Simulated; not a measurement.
Cu3Sb:
```
Cu3Sb
1.0
    4.44688     0.00000     0.00000
   -2.22344     3.85111     0.00000
    0.00000     0.00000     4.85647
Sb Cu
1 3
Cartesian
  0.00000   0.00000   0.00000
  0.00000   0.00000   2.42824
  0.00000   2.56741   0.00000
  2.22344   1.28370   0.00000
```

Relaxed with PBEsol. Special points in fractions of this cell's reciprocal vectors: Γ (0.000, 0.000, 0.000); M (0.500, 0.000, 0.000); K (0.333, 0.333, 0.000); A (0.000, 0.000, 0.500); L (0.500, 0.000, 0.500); H (0.333, 0.333, 0.500).

Task: List the band energies nearest the Fermi level at these points for DFT-PBEsol with PAW potentials.

Result: In eV from the Fermi level; about four levels below and three above (degenerate sets whole), none deeper than 8.9 eV; points with the same levels are listed once.

| k | below | above |
|---|---|---|
| Γ | -2.67 -2.67 -2.66 -2.66 | 0.04 0.50 0.50 |
| M | -2.75 -2.55 -2.50 -1.49 | 0.50 1.31 2.86 |
| K | -2.64 -2.51 -2.51 -1.45 | 1.02 3.75 3.75 |
| A | -2.89 -2.89 -2.75 -2.58 -2.58 | 0.27 1.13 1.13 |
| L | -2.35 -1.98 -1.86 -0.55 | 0.94 3.83 4.12 |
| H | -2.65 -2.65 -2.64 -2.39 -2.39 -1.92 | 0.50 0.50 5.14 |

Space group P6/mmm. The start of the workflow was typed in or built on a structure type; neither database checked (COD, Materials Project) lists it. Whether it is the stable phase at ambient conditions was not checked. The PBEsol relaxation kept the symmetry of its start. At this level the phase is dynamically unstable (imaginary phonons). No spin polarisation was allowed. Its formation energy is positive at this level, so the cell may be metastable or incomplete. Scalar-relativistic: spin–orbit coupling is off unless named, which matters more the heavier the elements.

Potentials: the earlier of the program's two PAW sets. The files were generated under PBE; for other functionals the program regenerates the frozen cores, and for LDA and PBEsol the local potential too.
